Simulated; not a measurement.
Input:

YN (rock salt)

```cif
data_NY
_chemical_formula_sum 'Y1 N1'
_space_group_name_H-M_alt 'P 1'
_space_group_IT_number 1
_cell_length_a 3.43379
_cell_length_b 3.43379
_cell_length_c 3.43379
_cell_angle_alpha 60.000
_cell_angle_beta 60.000
_cell_angle_gamma 60.000
loop_
_space_group_symop_operation_xyz
  'x, y, z'
loop_
_atom_site_label
_atom_site_type_symbol
_atom_site_fract_x
_atom_site_fract_y
_atom_site_fract_z
_atom_site_occupancy
Y1 Y 0.50000 0.50000 0.50000 1
N1 N 0.00000 0.00000 0.00000 1
```

The volume is varied about the relaxed value V₀ at fixed cell shape. Symmetry pins the atoms to their sites.

These are PBEsol (plane waves to 420 eV, PAW, scalar-relativistic) values and carry that method's errors. k mesh 12×12×12 (Γ-centred), Fermi-Dirac smearing 0.05 eV. The energy includes the smearing's −TS. Stress and pressure are positive under compression. The relaxation of YN began in Pnma and ended in rock salt (Fm-3m; the CIF lists the primitive cell without its symmetry). YN is run without spin polarisation. YN was relaxed with its symmetry unable to fall. ΔE is measured from the relaxed starting cell.

The scan covers V/V₀ from 0.840 to 1.160 in 9 points.

**Question.** What is ΔE at V/V₀ = 0.840?

**Answer.** 264 meV/atom.

**Question.** What pressure does the cell carry at V/V₀ = 0.840?

**Answer.** 42.8 GPa.

**Question.** What is ΔE at V/V₀ = 1.160?

**Answer.** 151 meV/atom.

(A scan under strain: stresses follow from slopes of the energy per volume, elastic moduli from its curvatures.)
